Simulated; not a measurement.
Cu$_{3}$Pt:
```yaml
crystal:
  lattice:
    - [3.72823, 0.00000, 0.00000]
    - [0.00000, 3.72823, 0.00000]
    - [0.00000, 0.00000, 3.72823]
  atoms:
    - { symbol: Cu, position: [0.00000, 0.50000, 0.50000] }
    - { symbol: Cu, position: [0.50000, 0.00000, 0.50000] }
    - { symbol: Cu, position: [0.50000, 0.50000, 0.00000] }
    - { symbol: Pt, position: [0.00000, 0.00000, 0.00000] }
```

Relaxed with PBE. Special points in fractions of this cell's reciprocal vectors: Γ (0.000, 0.000, 0.000); X (0.000, 0.500, 0.000); M (0.500, 0.500, 0.000); R (0.500, 0.500, 0.500).

Question: List the band energies nearest the Fermi level at these points for PBE (plane waves, PAW).

Answer: In eV from the Fermi level; about four levels below and three above (degenerate sets whole), none deeper than 8.9 eV; … stands for higher levels left out; points with the same levels are listed once.

| k | below | above |
|---|---|---|
| Γ | -0.63 -0.63 -0.09 -0.09 -0.09 | 1.89 1.89 1.89 |
| X | -1.42 -1.14 -1.04 -0.13 | 6.62 6.62 7.49 7.49 |
| M | -1.44 -1.44 -0.03 -0.03 | 0.82 1.75 9.04 |
| R | -0.48 -0.48 -0.34 -0.34 -0.34 | 3.71 … |

Space group Pm-3m (Cu3Au type). The first step of the workflow began from a Materials Project structure, measured or hypothetical; the Crystallography Open Database files this formula in space group No. 221, but the cells were not matched. Whether it is the stable phase at ambient conditions was not checked. The PBE relaxation kept the symmetry of its start; of distortions, only those at the zone centre were tested. The run is not spin-polarised. Spin–orbit coupling is left out wherever it is not named.

Potentials: the later of the program's two PAW sets.
